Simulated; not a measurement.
MgSe:
```xyz
2
Lattice="0.0000 2.7361 2.7361 2.7361 0.0000 2.7361 2.7361 2.7361 0.0000" Properties=species:S:1:pos:R:3 pbc="T T T"
Mg     2.7361     2.7361     2.7361
Se     0.0000     0.0000     0.0000
```

This is the r²SCAN-relaxed structure.

Problem. All from the unnamed program at the r²SCAN level (PAW), unless another level is named. Predict the hole effective mass with spin–orbit coupling, band 2 of 2 at the edge.

Solution. 0.25 along [100], 0.22 along [110], 0.21 along [111] (mₑ).

Problem. And the band gap?

Solution. 2.48 eV (indirect).

Problem. And the gap with spin–orbit coupling?

Solution. 2.34 eV.

Space group Fm-3m (rock salt). Symmetry was held in the r²SCAN relaxation. The volume moved by -30 % from the start of the relaxation. Spin–orbit coupling is left out wherever it is not named.

Potentials: the later of the program's two PAW sets.
